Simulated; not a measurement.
# In4O: balancing the decomposition

Computed with an electronic-structure code, DFT PBE, scalar-relativistic, plane waves, PAW. Settings: cutoff 420 eV, Γ-centred meshes spaced at most about 0.3 Å⁻¹, and about 0.25 Å⁻¹ or finer for metals (2π included), Gaussian smearing. No spin polarisation.

Energies over the elements count from the elements' standard structures at the same level (O₂ as a molecule), with no fitted energy shifts.

All energies are static (0 K, no zero-point motion).

A trial structure of In4O (reached from: random cell; relaxed: space group P4/mmm (No. 123), a = 4.396 Å, c = 6.494 Å) has a formation energy of -0.120 eV/atom. At its composition the lowest mixture among the elements and 4 reference phases computed alike (others may be missing) consists of these:

| phase | source | ΔE_f (eV/atom) |
| --- | --- | --- |
| In (solid) | element | -0.002 |
| In2O3 (Ia-3) | Materials Project | -1.556 |

The lowest database cell of In (-0.002) lies slightly below the reference, hence the non-zero entry.

Question: Write the balanced decomposition and find its energy per atom, per formula unit and per mole of formula units.

Answer: Balancing In and O gives 3 In4O → 10 In + In2O3. The left side holds 15 atoms, and the products take 10/15 (In) and 5/15 (In2O3) of them. The mixture therefore lies at 10/15 × (-0.002) + 5/15 × (-1.556) = -0.520 eV/atom. The reaction energy is -0.520 − (-0.120) = -0.400 eV/atom. Times 5 atoms that is -2.000 eV per In4O, and times 96.485 it is -193 kJ per mole of In4O. Decomposition is downhill, so the trial structure is unstable against this mixture.
